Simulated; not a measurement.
Relaxed-ion elastic tensor of CaIn2 in space group P6_3/mmc (No. 194; Ca on 2b, In on 4f) in GPa (Voigt order), PBE in a plane-wave PAW code; density 5.38 g/cm³, 27.76 Å³ per atom.

```tsv
	1	2	3	4	5	6
1	77.1	34.1	16.3	0.0	0.0	0.0
2	34.1	77.1	16.3	0.0	0.0	0.0
3	16.3	16.3	63.2	0.0	0.0	0.0
4	0.0	0.0	0.0	32.5	0.0	0.0
5	0.0	0.0	0.0	0.0	32.5	0.0
6	0.0	0.0	0.0	0.0	0.0	21.5
```

Problem. Is the crystal mechanically stable?

Solution. Yes: the smallest eigenvalue of C is 21.5 GPa.

Problem. Work out the Voigt, Reuss and Hill averages.

Solution. K_V = 39.0, K_R = 37.7, K_H = 38.3; G_V = 27.3, G_R = 26.2, G_H = 26.8 GPa.

Problem. Give Young's modulus, Poisson's ratio, Pugh's ratio and the universal anisotropy index.

Solution. E = 9KG/(3K + G) = 65.1 GPa; ν = 0.22; K/G = 1.43 (brittle by the Pugh limit of 1.75); A_U = 5G_V/G_R + K_V/K_R − 6 = 0.25.

Problem. Estimate the sound speeds and the Debye temperature.

Solution. v_l = √((K + 4G/3)/ρ) = 3710 m/s, v_t = √(G/ρ) = 2230 m/s, mean 2470 m/s; Θ = (h/k)(3n/4πV)^(1/3) v_m = 243 K.

Problem. How much does each axis shrink under pressure?

Solution. Linear compressibilities β_i = Σ_j S_ij (j = 1 to 3): x 7.2, y 7.2, z 12 per TPa.

The first step of the workflow began from a Materials Project structure, measured or hypothetical; the Crystallography Open Database copy checked does not list it. Whether it is the stable phase at ambient conditions was not checked. Symmetry was held in the PBE relaxation; of distortions, only those at the zone centre were tested. As this level gives no gap, shear constants depend on the k-mesh and smearing (Fermi–Dirac, 0.1 eV here).

Potentials: the later of the program's two PAW sets.
